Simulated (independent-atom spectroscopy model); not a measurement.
## TbSi₂Ag₂: photoelectron survey

Material: TbSi₂Ag₂, density 7.825 g/cm³ (from a cell in the Crystallography Open Database). Simulated without chemical shifts from Dirac-Slater cross sections, dipole angular factors and TPP-2M paths; analyser transmission is flat. The TPP-2M gap parameter is set to 0, which shortens the paths if the solid is an insulator. At this photon energy non-dipole terms are ignored and TPP-2M is extrapolated. Listed are full shells bound by more than 14 eV, with kinetic energy above 150 eV and area above 1 % of the strongest (a doublet is listed only if both partners pass the cuts on binding and kinetic energy, and then whole if its stronger partner passes 1 %); Auger lines and the 2s levels of N, O and F are left out, and shallow levels are bands in real solids.

Conditions: photon energy 2984.3 eV, 45° between source and analyser.

| binding energy (eV) | assignment | relative intensity |
| --- | --- | --- |
| 22.6 | Tb 5p3/2 | 2.8 |
| 28.7 | Tb 5p1/2 | 1.5 |
| 45.6 | Tb 5s | 1.5 |
| 58.3 | Ag 4p3/2 | 12.0 |
| 63.7 | Ag 4p1/2 | 6.5 |
| 97.0 | Ag 4s | 6.5 |
| 99.2 | Si 2p3/2 | 2.2 |
| 99.8 | Si 2p1/2 | 1.1 |
| 149.7 | Si 2s | 6.4 |
| 150.5 | Tb 4d | 38.6 |
| 284.1 | Tb 4p3/2 | 19.9 |
| 322.4 | Tb 4p1/2 | 10.2 |
| 368.3 | Ag 3d5/2 | 45.1 |
| 374.0 | Ag 3d3/2 | 31.4 |
| 396.0 | Tb 4s | 8.0 |
| 573.0 | Ag 3p3/2 | 64.1 |
| 603.8 | Ag 3p1/2 | 33.9 |
| 719.0 | Ag 3s | 26.9 |
| 1241.1 | Tb 3d5/2 | 100.0 |
| 1276.9 | Tb 3d3/2 | 70.1 |
| 1611.0 | Tb 3p3/2 | 53.7 |
| 1768.0 | Tb 3p1/2 | 24.0 |
| 1839.0 | Si 1s | 54.7 |
| 1968.0 | Tb 3s | 13.9 |
